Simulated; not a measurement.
Q: ZrGeS in space group P4/nmm (No. 129; Zr on 2c, Ge on 2a, S on 2c) is relaxed with plane-wave PAW PBEsol. What lattice parameters of the conventional cell result?

A: a = 3.602 Å, c = 7.983 Å.

Q: Give the free coordinates with the occupied sites.

A: In one choice of origin and axes:

```tsv
atom	site	symmetry	x	y	z
Zr	2c	4mm	0.5000	0.0000	0.2764
Ge	2a	-4m2	0.0000	0.0000	0.0000
S	2c	4mm	0.0000	0.5000	0.3797
```

Q: Is it a metal or does it have a gap at this level?

A: No gap at this level.

The workflow started from a Materials Project entry (that database holds measured and hypothetical structures alike); the Crystallography Open Database files this formula in space group No. 129, but the cells were not matched. Whether it is the stable phase at ambient conditions was not checked. The PBEsol relaxation kept the symmetry of its start; whether a distortion lowers the energy is not shown. The run is not spin-polarised. Scalar-relativistic: spin–orbit coupling is off unless named, which matters more the heavier the elements.

Potentials: the later of the program's two PAW sets.
